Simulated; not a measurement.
**Is this Zn2InO stable against decomposition?**

Theory: DFT PBE, scalar-relativistic, plane waves, PAW. All cells share a 420 eV cutoff and Γ-centred k meshes spaced at most about 0.3 Å⁻¹ (about 0.25 or finer for metals, 2π included). No spin polarisation.

Energies over the elements count from the elements' standard structures at the same level (O₂ as a molecule), with no fitted energy shifts.

All energies are static (0 K, no zero-point motion). In Zn2InO P4/mmm an odd number of electrons in the primitive cell allows no gap without spin; a larger cell or a magnetic state could open one.

The competitors are the elements and 9 reference phases of this chemical system (from databases or known types, among them In2O3, InO2, Zn3In, Zn3In2O6, Zn5O12, ZnIn2O4, ZnIn3, ZnO), relaxed at the same level; other known phases may be missing.

The candidate was reached from: FeCuPt2 type (P4/mmm).

```xyz
4
Lattice="3.4293 0.0000 0.0000 0.0000 3.4293 0.0000 0.0000 0.0000 5.8701" Properties=species:S:1:pos:R:3 pbc="T T T"
Zn    1.7146    0.0000    2.9351
Zn    0.0000    1.7146    2.9351
In    0.0000    0.0000    0.0000
O     1.7146    1.7146    0.0000
```

Q: Is it stable, and against what?

A: Not stable. Its formation energy is -0.116 eV/atom. The lowest competing mixture at this composition is this:

```csv
phase,space group,source,share of atoms,ΔE_f (eV/atom)
Zn,-,element,0.2500,-0.0039
In,-,element,0.2500,-0.0017
ZnO,P6_3mc (No. 186),Materials Project,0.5000,-1.424
```

The lowest database cells of Zn (-0.0039) and In (-0.0017) lie slightly below the reference, hence the non-zero entries.

The mixture lies at -0.713 eV/atom, and the candidate lies 0.60 eV/atom above it. The candidate matches no cell in the subsets of the Crystallography Open Database and the Materials Project at hand. A phase this far over the hull is unlikely to be made.
